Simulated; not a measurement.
AcS (rocksalt structure)

Level of theory: DFT, PBE with spin–orbit coupling, two-component spinors; plane waves to 600 eV with PAW datasets, Γ-centred 10×10×10 mesh, 0.05 eV Gaussian smearing. The datasets are the program's generated set soft_2.

```
Ac S
1.0
     0.00000    3.04209    3.04209
     3.04209    0.00000    3.04209
     3.04209    3.04209    0.00000
Ac S
1 1
Direct
  0.50000 0.50000 0.50000
  0.00000 0.00000 0.00000
```

The start was a prototype's sites filled with these elements, not a measured cell.

The run above is the reference. The same cell was run again with other input settings; several of them aren't fit for production, so the rows show the settings' effect and aren't properties of the material.

| keys changed | outcome | ΔE (meV/atom) | P (GPa) | gap on the mesh (eV) | cell moment (μB) | largest force component (eV/Å) | SCF iterations | rough core-seconds | new warnings |
| --- | --- | --- | --- | --- | --- | --- | --- | --- | --- |
| none (reference) | converged | 0.0 | 0.1 | metal | 0.00 (no moment typed) | 0.000 | – | – | – |
| basis.ecutwfc: 600 → "25.7 Ry" | converged | 345.3 | 0.0 | metal | 0.00 (no moment typed) | 0.000 | 7 | 16 | cutoff below recommended |
| hamiltonian.dispersion: "d3bjatm"; accuracy: "low" | converged | – | -4.3 | metal | 0.00 (no moment typed) | 0.000 | 7 | 60 | – |
| basis.ecutwfc: 600 → "33.1 Ry" | converged | 4.9 | 0.1 | metal | 0.00 (no moment typed) | 0.000 | 7 | 23 | cutoff below recommended |
| scf.eigensolver.kind: "davidson"; basis.precision: "f64"; scf.mixing.preconditioner: "resta"; basis.xc_grid: 2 | converged | 0.0 | 0.1 | metal | 0.00 (no moment typed) | 0.000 | 7 | 100 | – |
| basis.xc_grid: 2; accuracy: "low" | converged | 0.0 | 0.1 | metal | 0.00 (no moment typed) | 0.000 | 7 | 30 | – |

These changes also left energy (to 0.1 meV/atom), pressure, gap, moment and forces as in the reference: scf.mixing.algorithm: "anderson"; scf.mixing.beta: 0.05; scf.mixing.ndim: 8.

ΔE is the energy with the smearing extrapolated to zero. It is left out where the change alters the Hamiltonian or the spin treatment. The varied runs start from atomic densities (corrected by the program's trained start where that serves), with the default search for lower states unless a row changes it.

**Question.** What happens with these changes: basis.ecutwfc: 600 → "500 eV"?

**Answer.** outcome converged, ΔE (meV/atom) 1.3, P (GPa) 0.1, gap on the mesh (eV) metal, cell moment (μB) 0.00 (no moment typed), largest force component (eV/Å) 0.000, SCF iterations 7, rough core-seconds 50, new warnings cutoff below recommended.

**Question.** What happens with these changes: hamiltonian.xc: "pbe" → "r2scan"?

**Answer.** outcome converged, P (GPa) 0.4, gap on the mesh (eV) metal, cell moment (μB) 0.00 (no moment typed), largest force component (eV/Å) 0.000, SCF iterations 7, rough core-seconds 60.

The pair part of a dispersion correction pulls inward (a three-body part mostly pushes out), and in metals and ionic crystals with large ions it often overbinds.

Hardware for the timed runs behind this: 4 threads of Arm Neoverse V1. The hosts were shared, and the program was a development build.
